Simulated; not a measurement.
MoPd (rock salt), relaxed with PBEsol (plane waves, PAW): a = b = c = 5.1454 Å, α = β = γ = 90.00°.

| Item | Result |
|---|---|
| ΔH_f (eV/atom) | 1.14 |
| B₀ by P(V) fit (GPa) | 192 |

Problem. The same phase is relaxed and computed with r²SCAN in the same code. What are the cell and these values now?

Solution. a = b = c = 5.184 Å, α = β = γ = 90.00°.

- ΔH_f (eV/atom): 1.17
- B₀ by P(V) fit (GPa): 184

Typed or built starts, not in the databases checked: MoPd, rock salt. Unstable at this level: MoPd, rock salt with PBEsol; MoPd, rock salt with r²SCAN. All cells were relaxed under the symmetry of their starts (and spin orders); stability against distortions was not tested throughout. Rows with no word on spin ran without spin polarisation. Scalar-relativistic: spin–orbit coupling is off unless named, which matters more the heavier the elements.

Potentials: the earlier of the program's two PAW sets. The files were generated under PBE; for other functionals the program regenerates the frozen cores, and for LDA and PBEsol the local potential too.

The program is a plane-wave DFT code.

Formation energies count from the lowest solids of the elements computed at the same level, not from gases.
